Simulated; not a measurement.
Consider the following.

```
CELL_PARAMETERS angstrom
      3.12461     0.00000     0.00000
     -1.56230     2.70599     0.00000
      0.00000     0.00000     7.37131
ATOMIC_POSITIONS crystal
  Ga 0.50000 0.00000 0.50000
  Ga 0.00000 0.50000 0.16667
  Ga 0.50000 0.50000 0.83333
  N  0.50000 0.00000 0.00000
  N  0.00000 0.50000 0.66667
  N  0.50000 0.50000 0.33333
```

Question: What is the symmetry of this crystal? Give space group, standard cell and sites.

Answer: Hexagonal, point group 622, Pearson symbol hP6; the primitive cell holds 6 atoms. Sites, in one of the equivalent choices of origin:

Space group P6₂22 (No. 180); a = b = 3.1246 Å, c = 7.3713 Å, α = β = 90.00°, γ = 120.00°

```csv
atom,site,symmetry,x,y,z
Ga,3d,222,0.5000,0.0000,0.5000
N,3c,222,0.5000,0.0000,0.0000
```

Relaxed structure: r2SCAN, not spin-polarised, no dispersion term. The cell is a decorated prototype, which may or may not be a known phase. Analysis: spglib and pymatgen, 0.01 Å.
